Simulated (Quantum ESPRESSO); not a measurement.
ZnCd3S4, space group P-43m (No. 215):

```
CELL_PARAMETERS angstrom
      5.75955     0.00000     0.00000
      0.00000     5.75955     0.00000
      0.00000     0.00000     5.75955
ATOMIC_POSITIONS crystal
  Zn 0.00000 0.00000 0.00000
  Cd 0.00000 0.50000 0.50000
  Cd 0.50000 0.00000 0.50000
  Cd 0.50000 0.50000 0.00000
  S  0.76361 0.76361 0.23639
  S  0.76361 0.23639 0.76361
  S  0.23639 0.23639 0.23639
  S  0.23639 0.76361 0.76361
```
The cell comes from the Materials Project (a computed structure). It is ZnCd3S4 in P-43m; whether this form has been observed was not checked. Stability against distortions was not tested.

| site | Wyckoff letter | site symmetry |
|---|---|---|
| Zn | a | -43m |
| Cd | c | -42m |
| S | e | 3m |

Cores are frozen. Against all-electron runs on small test molecules, this scheme's |Vzz| missed by −3 % on S. Cd had no test against all-electron runs.

Problem. Where does symmetry force the field gradient to vanish or to be axial, and what does PBE PAW (JTH datasets; density from pw.x of a modified build of Quantum ESPRESSO, gradients reconstructed from it by a script) give?

Solution. 
| site | by symmetry | Vzz (a.u.) | η_Q |
|---|---|---|---|
| Zn | vanishes (cubic site) | 0 | – |
| Cd | axial, η = 0 (an axis of order 3 or more) | 0.311 | 0.00 |
| S | axial, η = 0 (an axis of order 3 or more) | 0.151 | 0.00 |
